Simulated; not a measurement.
TiO$_{2}$ (anatase, space group No. 141) under volume change, DFT-r²SCAN with PAW potentials, shape and atoms relaxed at each volume.

```
V (Å³/atom)  E − E(relaxed) (meV/atom)  P (GPa)  gap on the k-mesh (eV)
-----------  -------------------------  -------  ----------------------
10.373                            60.4    19.76                    2.39
10.715                            26.0    12.57                    2.47
11.056                             6.3     5.99                    2.52
11.398                             0.0    -0.01                    2.54
11.740                             5.9    -5.39                    2.54
12.082                            22.6   -10.19                    2.53
12.424                            48.9   -14.39                    2.50
```

Question: What does a third-order Birch–Murnaghan fit give for V₀, B₀ and B′?

Answer: V₀ = 11.40 Å³/atom, B₀ = 188 GPa, B′ = 2.5.

Space group I4_1/amd (anatase). Symmetry was held in the r²SCAN relaxation. The run is not spin-polarised.

Potentials: the later of the program's two PAW sets.
